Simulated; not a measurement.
MgO (rock salt, Fm-3m) at seven volumes, DFT-PBE with PAW potentials, scaled uniformly. One row is withheld.

```
V (Å³/atom)  P (GPa)  gap on the k-mesh (eV)
-----------  -------  ----------------------
8.760          17.06                    5.40
9.049          10.47                    5.06
9.338              ?                       ?
9.626          -0.01                    4.46
9.915          -4.16                    4.19
10.204         -7.72                    3.94
10.493        -10.78                    3.70
```

Problem. Fit the shown pressures and predict the withheld one.

Solution. P = (3/2)B₀(x^(7/2) − x^(5/2))[1 + (3/4)(B′ − 4)(x − 1)] with x = (V₀/V)^(2/3). Least squares on the six rows gives V₀ = 9.626 Å³/atom, B₀ = 149 GPa, B′ = 4.11. At V = 9.338, x = 1.0205 and P = 4.82 GPa. The run itself gave 4.83 GPa.

Problem. Do the same for the gap.

Solution. A parabola in y = ln(V/V₀) gives E_g = 4.46 + (-9.3)y + (6)y² eV; at y = -0.0304 that is 4.75 eV. The run gave 4.75 eV.

The PBE relaxation kept the symmetry of its start.

Potentials: the earlier of the program's two PAW sets.
